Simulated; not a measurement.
In r²SCAN (plane waves, PAW), LiIn in the cubic phase (Fd-3m; In on 8a, Li on 8b) relaxes to a = 6.825 Å. Its formation energy from the elements is -0.35 eV/atom, with no fitted shifts.

Electronic character: metallic (no gap). Gap from r²SCAN with spin–orbit coupling: none (metallic).

The bulk modulus is 38.9 GPa. Bader charges are In -0.87, Li +0.87 e.

The workflow started from an entry of the Crystallography Open Database (COD). Its standing as an ambient phase is unchecked. The cell was relaxed with r²SCAN under the symmetry of its start; whether a distortion lowers the energy is not shown. The references are the lowest solids computed at this level, not always the standard phases. Scalar-relativistic: spin–orbit coupling is off unless named, which matters more the heavier the elements.

Potentials: the later of the program's two PAW sets.
